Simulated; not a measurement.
# How far is this BiTe₄ from the hull?

The calculation used DFT PBE, scalar-relativistic, plane waves, PAW. Settings: cutoff 420 eV, Γ-centred meshes spaced at most about 0.3 Å⁻¹, and about 0.25 Å⁻¹ or finer for metals (2π included), Gaussian smearing. No spin polarisation.

Energies over the elements count from the elements' standard structures at the same level, with no fitted energy shifts.

Temperature and zero-point effects are left out. No dispersion correction is applied, so the spacing and binding between layers, chains or molecules are poorly described (Bi2Te3 R-3m). Spin–orbit coupling, which can matter for Bi and Te, is left out. In BiTe4 P-43m an odd number of electrons in the primitive cell allows no gap without spin; a larger cell or a magnetic state could open one. The reference form of Te is held partly by dispersion forces, which this level lacks.

The competitors are the elements and 6 reference phases of this chemical system (from databases or known types: Bi2Te, Bi2Te3, Bi4Te3, Bi8Te9, BiTe, BiTe3), relaxed at the same level; other known phases may be missing.

The candidate was reached from: SnI4 type (P-43m).

```cif
data_structure
_symmetry_space_group_name_H-M 'P-43m'
_symmetry_Int_Tables_number 215
_cell_length_a 5.6915
_cell_length_b 5.6915
_cell_length_c 5.6915
_cell_angle_alpha 90.000
_cell_angle_beta 90.000
_cell_angle_gamma 90.000
_cell_volume 184.36
loop_
_atom_site_label
_atom_site_type_symbol
_atom_site_symmetry_multiplicity
_atom_site_Wyckoff_symbol
_atom_site_fract_x
_atom_site_fract_y
_atom_site_fract_z
_atom_site_occupancy
Bi1 Bi 1 a 0.00000 0.00000 0.00000 1
Te1 Te 4 e 0.30197 0.30197 0.30197 1
```

Question: Where does it stand against these competitors?

Answer: Not stable. Its formation energy is 0.360 eV/atom. The lowest competing mixture at this composition is this:

| phase | space group | source | share of atoms | ΔE_f (eV/atom) |
| --- | --- | --- | --- | --- |
| Te | - | element | 0.5000 | 0.000 |
| Bi2Te3 | R-3m (No. 166) | COD | 0.5000 | -0.241 |

The mixture lies at -0.120 eV/atom, and the candidate lies 0.48 eV/atom above it. The candidate matches no cell in the subsets of the Crystallography Open Database and the Materials Project at hand. A phase this far over the hull is unlikely to be made.
